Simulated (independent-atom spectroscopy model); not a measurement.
Model calculation of the angle-resolved photoelectron peak ratio of a uniform film on a substrate, with effective attenuation lengths from TPP-2M inelastic mean free paths (nominal band gaps) corrected for elastic scattering by the single-scattering albedo, Dirac-Hartree-Slater cross sections, magic-angle geometry in the dipole approximation. Angles are from the surface normal. Film V (6.02 g/cm³) on InP (4.81 g/cm³), photon energy 1253.6 eV, peaks V 2p3/2 (film) and In 3d5/2 (substrate).

Attenuation lengths: 1.18 nm for the film peak in the film, 1.27 nm for the substrate peak in the film and 1.61 nm in the substrate.

Q: The model is R = R∞·[1 − exp(−d/(L_f cos θ))]/exp(−d/(L_s cos θ)), with L_f and L_s the lengths of the film and substrate peaks in the film, and R∞ = 1.248 the ratio of the two bulk signals. How thick is the film?

```tsv
emission angle (°)	film/substrate ratio
0	1.35
10	1.38
20	1.47
30	1.65
40	1.98
45	2.24
50	2.61
55	3.15
```

A: d = 0.90 nm. At normal emission 1 − exp(−d/L_f) = 0.534 and exp(−d/L_s) = 0.493, which gives R ≈ 1.35.
